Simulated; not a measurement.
A starting guess for CaTiO3:

```xyz
5
Lattice="3.8967 0.0000 0.0000 0.0000 3.8967 0.0000 0.0000 0.0000 3.8967" Properties=species:S:1:pos:R:3 pbc="T T T"
Ca     0.0000     0.0000     0.0000
Ti     1.9484     1.9484     1.9484
O      0.0000     1.9484     1.9484
O      1.9484     0.0000     1.9484
O      1.9484     1.9484     0.0000
```

Q: What pressure does plane-wave PAW PBEsol find here?

A: -7.5 GPa.

Q: Cell and atoms are relaxed under the start's symmetry. What changes?

A: The volume shrinks by 4.2 % and the energy changes by -12 meV/atom; space group Pm-3m. Structure at the end of this first relaxation, on a coarse k-mesh:
```xyz
5
Lattice="3.8411 0.0000 0.0000 0.0000 3.8411 0.0000 0.0000 0.0000 3.8411" Properties=species:S:1:pos:R:3 pbc="T T T"
Ca     0.0000     0.0000     0.0000
Ti     1.9205     1.9205     1.9205
O      0.0000     1.9205     1.9205
O      1.9205     0.0000     1.9205
O      1.9205     1.9205     0.0000
```

The workflow started from an entry of the Crystallography Open Database (COD, perovskite at 1720 K), which files this formula under 5 space groups. This cubic cell is the high-temperature phase; at ambient conditions CaTiO3 is orthorhombic, with tilted octahedra. The static relaxation leaves out thermal expansion, so part of the shrinkage comes from the hot starting cell. The PBEsol relaxation kept the symmetry of its start; its stability against distortions is not shown here. No spin polarisation was allowed.

Potentials: the later of the program's two PAW sets.
